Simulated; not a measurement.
With PBEsol in a plane-wave PAW code, MoPd in the orthorhombic phase (Cmcm; Mo on 4c, Pd on 4c) relaxes to a = 2.630 Å, b = 10.458 Å, c = 4.304 Å. Its formation energy from the elements is 0.013 eV/atom, with no fitted shifts.

Electronic character: metallic (no gap).

The start of the workflow was typed in or built on a structure type; neither database checked (COD, Materials Project) lists it. Its standing as an ambient phase is unchecked. Symmetry was held in the PBEsol relaxation; whether a distortion lowers the energy is not shown. The run is not spin-polarised. Axis ratios of metals converge slowly with the k-mesh, so a and c are less sure than the volume. The references are the lowest solids computed at this level, not always the standard phases. Scalar-relativistic: spin–orbit coupling is off unless named, which matters more the heavier the elements.

Potentials: the earlier of the program's two PAW sets. The files were generated under PBE; for other functionals the program regenerates the frozen cores, and for LDA and PBEsol the local potential too.
